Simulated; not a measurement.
B2Ru, in the lowest of the structures calculated here: Pmmn, origin choice 1 (No. 59), oP6; a = 2.8495 Å, b = 4.6257 Å, c = 4.0236 Å, α = 90.00°, β = 90.00°, γ = 90.00°; B 4e (0.000, 0.196, 0.363); Ru 2a (0.000, 0.000, 0.849). The numbers are results of PBEsol (plane waves to 420 eV, PAW, scalar-relativistic), not measurements. Element references, the lowest calculated here: Ru (P6₃/mmc), B (R-3m).

Question: What formation energy of this Pmmn form of B2Ru from the elements does PBEsol give?

Answer: -0.32 eV/atom.

Static energies, no anion corrections, no zero-point energy. Values are rounded to 0.01 eV/atom. The compounds carry no spin polarisation.
